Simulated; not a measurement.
LaSi2:
```cif
data_La4Si8
_chemical_formula_sum 'Si8 La4'
_space_group_name_H-M_alt 'I41/amd :1'
_space_group_IT_number 141
_space_group_name_Hall 'I 4bw 2bw -1bw'
_cell_length_a 4.34185
_cell_length_b 4.34185
_cell_length_c 13.85035
_cell_angle_alpha 90.000
_cell_angle_beta 90.000
_cell_angle_gamma 90.000
loop_
_atom_site_label
_atom_site_type_symbol
_atom_site_symmetry_multiplicity
_atom_site_Wyckoff_symbol
_atom_site_fract_x
_atom_site_fract_y
_atom_site_fract_z
_atom_site_occupancy
Si1 Si 8 e 0.00000 0.00000 0.41496 1
La1 La 4 a 0.00000 0.00000 0.00000 1
```
(The calculation used a cell of 6 atoms; values per cell refer to that cell.)

Relaxed with PBE.

Question: Which orbitals make up the states near the Fermi level at the PBE level (PAW)?

Answer: Within 0.5 eV of the Fermi level: La 5d 35 %, Si 3p 31 %, La 4f 14 %, Si 3s 13 %, outside the projected shells 5 %. Projections are on Löwdin-orthogonalised atomic valence shells; empty p or d shells of many metals are not among them.

Question: Tabulate the density of states.

Answer: States/eV per cell of 6 atoms, in 0.25 eV bins, energy from the Fermi level.

| E (eV) | total | La 4f | Si 3p | La 5d |
|---|---|---|---|---|
| -7.85 | 1.86 | 0.01 | 0.62 | 0.24 |
| -7.60 | 1.41 | 0.01 | 0.49 | 0.17 |
| -7.35 | 0.89 | 0.01 | 0.32 | 0.11 |
| -7.10 | 0.74 | 0.01 | 0.28 | 0.08 |
| -6.85 | 0.76 | 0.01 | 0.31 | 0.08 |
| -6.60 | 0.77 | 0.01 | 0.33 | 0.07 |
| -6.35 | 0.82 | 0.01 | 0.38 | 0.07 |
| -6.10 | 0.95 | 0.01 | 0.46 | 0.07 |
| -5.85 | 1.42 | 0.02 | 0.76 | 0.11 |
| -5.60 | 1.96 | 0.02 | 1.12 | 0.16 |
| -5.35 | 0.88 | 0.01 | 0.48 | 0.09 |
| -5.10 | 0.45 | 0.00 | 0.25 | 0.05 |
| -4.85 | 0.30 | 0.00 | 0.17 | 0.04 |
| -4.60 | 0.76 | 0.01 | 0.54 | 0.09 |
| -4.35 | 2.65 | 0.02 | 2.01 | 0.30 |
| -4.10 | 4.58 | 0.04 | 3.62 | 0.54 |
| -3.85 | 5.11 | 0.05 | 4.05 | 0.61 |
| -3.60 | 2.04 | 0.03 | 1.61 | 0.24 |
| -3.35 | 1.68 | 0.02 | 1.14 | 0.28 |
| -3.10 | 3.23 | 0.03 | 2.11 | 0.59 |
| -2.85 | 2.35 | 0.03 | 1.60 | 0.42 |
| -2.60 | 2.29 | 0.03 | 1.56 | 0.47 |
| -2.35 | 3.02 | 0.05 | 1.84 | 0.90 |
| -2.10 | 6.38 | 0.08 | 3.75 | 2.06 |
| -1.85 | 6.69 | 0.10 | 3.60 | 2.47 |
| -1.60 | 3.34 | 0.10 | 1.48 | 1.51 |
| -1.35 | 1.80 | 0.08 | 0.78 | 0.80 |
| -1.10 | 1.53 | 0.09 | 0.60 | 0.59 |
| -0.85 | 1.73 | 0.11 | 0.63 | 0.64 |
| -0.60 | 1.99 | 0.15 | 0.64 | 0.81 |
| -0.35 | 2.51 | 0.25 | 0.86 | 0.94 |
| -0.10 | 3.16 | 0.38 | 1.02 | 1.08 |
| 0.15 | 3.05 | 0.44 | 0.92 | 1.04 |
| 0.40 | 3.26 | 0.60 | 0.94 | 1.10 |
| 0.65 | 3.96 | 0.92 | 1.01 | 1.31 |
| 0.90 | 5.48 | 1.64 | 1.20 | 1.66 |
| 1.15 | 5.07 | 1.91 | 0.98 | 1.44 |
| 1.40 | 6.03 | 2.80 | 0.79 | 1.68 |
| 1.65 | 9.55 | 6.14 | 0.74 | 1.74 |
| 1.90 | 14.80 | 12.08 | 0.57 | 1.29 |

Space group I4_1/amd. The workflow started from an entry of the Crystallography Open Database (COD). Whether it is the stable phase at ambient conditions was not checked. The PBE relaxation kept the symmetry of its start; whether a distortion lowers the energy is not shown. Scalar-relativistic: spin–orbit coupling is off unless named, which matters more the heavier the elements.

Potentials: the later of the program's two PAW sets.
